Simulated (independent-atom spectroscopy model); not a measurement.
# X-ray reflectivity of MgF₂ / SiC

Model calculation of the specular X-ray reflectivity by Parratt recursion with Névot-Croce roughness and Henke factors; no beam divergence or background; θ is the grazing angle of incidence, not 2θ. Photon energy 8047.8 eV; layers from the top.

```
layer  density (g/cm³)  thickness (nm)  roughness of its top (nm)
 MgF₂             2.72            9.55                       0.15
  SiC             3.21       substrate                       0.85
```

(θ (°), log₁₀ R): (0.100, 0.00), (0.150, -0.01), (0.200, -0.01), (0.250, -0.05), (0.300, -1.54), (0.350, -1.95), (0.400, -2.00), (0.450, -2.09), (0.500, -2.23), (0.550, -2.44), (0.600, -2.68), (0.650, -2.95), (0.700, -3.19), (0.750, -3.33), (0.800, -3.38), (0.850, -3.39), (0.900, -3.43), (0.950, -3.51), (1.000, -3.62), (1.050, -3.77), (1.100, -3.91), (1.150, -4.04), (1.200, -4.12), (1.250, -4.15), (1.300, -4.18), (1.350, -4.22), (1.400, -4.27), (1.450, -4.35), (1.500, -4.44), (1.550, -4.52), (1.600, -4.60), (1.650, -4.66), (1.700, -4.70), (1.750, -4.74), (1.800, -4.78), (1.850, -4.82), (1.900, -4.88), (1.950, -4.93), (2.000, -4.99), (2.050, -5.04)

The reflectivity stays below one half from 0.3° on. Away from its ends the grid shows no minima deeper than 0.02 in log₁₀ R, and log₁₀ R is -5.0 at 2.05°.
